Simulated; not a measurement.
BaClF in space group P4/nmm (No. 129; Ba on 2c, Cl on 2c, F on 2a) at seven volumes, the unnamed program at the r²SCAN level (PAW), shape and atoms relaxed at each. One row is withheld.

| V (Å³/atom) | P (GPa) | gap on the k-mesh (eV) |
|---|---|---|
| 21.306 | 5.55 | 5.78 |
| 22.009 | 3.36 | 5.85 |
| 22.711 | 1.53 | 5.91 |
| 23.414 | 0.00 | 5.95 |
| 24.116 | -1.29 | 5.99 |
| 24.818 | ? | ? |
| 25.521 | -3.20 | 6.03 |

Q: Fit the shown pressures and predict the withheld one.

A: P = (3/2)B₀(x^(7/2) − x^(5/2))[1 + (3/4)(B′ − 4)(x − 1)] with x = (V₀/V)^(2/3). Least squares on the six rows gives V₀ = 23.413 Å³/atom, B₀ = 46.3 GPa, B′ = 5.10. At V = 24.818, x = 0.9619 and P = -2.33 GPa. The run itself gave -2.35 GPa.

Q: Do the same for the gap.

A: A parabola in y = ln(V/V₀) gives E_g = 5.95 + (1.3)y + (-5)y² eV; at y = 0.0583 that is 6.01 eV. The run gave 6.01 eV.

The first step of the workflow began from a Materials Project structure, measured or hypothetical; the Crystallography Open Database files this formula in space group No. 129, but the cells were not matched. Whether it is the stable phase at ambient conditions was not checked. Symmetry was held in the r²SCAN relaxation; whether a distortion lowers the energy is not shown. Spin–orbit coupling is left out wherever it is not named.

Potentials: the later of the program's two PAW sets.
